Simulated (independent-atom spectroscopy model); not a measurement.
# Electron backscattering and penetration of CaGe₂O₅

Material: CaGe₂O₅, density 4.881 g/cm³ (from a cell in the Crystallography Open Database). Monte Carlo simulation with 6000 electron tracks, free-atom Dirac elastic cross sections and the Joy-Luo stopping power; no straggling, secondaries or channelling.

Input settings:

```yaml
task: "sem"
elements: ["Ca", "Ge", "O"]
counts: [1, 2, 5]
density: 4.881   # g/cm^3
beam_energy: [5, 10, 30]   # keV
tilt: 30   # deg
```

Beam tilt 30° from the normal.

```
beam (keV)  backscatter coefficient  mean exit energy / beam energy  depth holding 99 % of tracks (nm)  median deposition depth (nm)  radius holding 90 % of exits (nm)
         5                     0.27                            0.68                                180                            56                                110
        10                     0.28                            0.67                                550                           180                                350
        30                     0.28                            0.68                               3600                          1100                               2200
```

Run: 1.4 s of CPU time on 1 thread of Intel(R) Xeon(R) Processor @ 2.60GHz (shared host), peak memory 0.87 GiB.
